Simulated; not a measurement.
Mg₂Si:
```xyz
3
Lattice="0.0000 3.1690 3.1690 3.1690 0.0000 3.1690 3.1690 3.1690 0.0000" Properties=species:S:1:pos:R:3 pbc="T T T"
Si     0.0000     0.0000     0.0000
Mg     1.5845     1.5845     1.5845
Mg     4.7535     4.7535     4.7535
```

Relaxed with r²SCAN. Special points in fractions of this cell's reciprocal vectors: Γ (0.000, 0.000, 0.000); X (0.500, 0.000, 0.500); U (0.625, 0.250, 0.625); K (0.375, 0.375, 0.750); L (0.500, 0.500, 0.500); W (0.500, 0.250, 0.750).

### Question
List the band energies nearest the valence-band maximum at these points for the unnamed program at the r²SCAN level (PAW).

### Answer
In eV from the valence-band maximum; about four levels below and three above (degenerate sets whole), none deeper than 8.9 eV; points with the same levels are listed once.

```tsv
k	below	above
Γ	0.00 0.00 0.00	2.50 2.85 2.85 2.85
X	-7.45 -4.55 -2.04 -2.04	0.45 0.77 8.69 8.69
U	-7.48 -4.11 -3.53 -1.70	1.01 3.36 6.33
L	-8.04 -4.91 -0.74 -0.74	1.76 2.83 2.83
W	-7.40 -3.69 -3.69 -2.74	2.97 4.00 4.00
```

Space group Fm-3m (fluorite or antifluorite type). The r²SCAN relaxation kept the symmetry of its start; phonons on a q-mesh show no instability.

Potentials: the later of the program's two PAW sets.
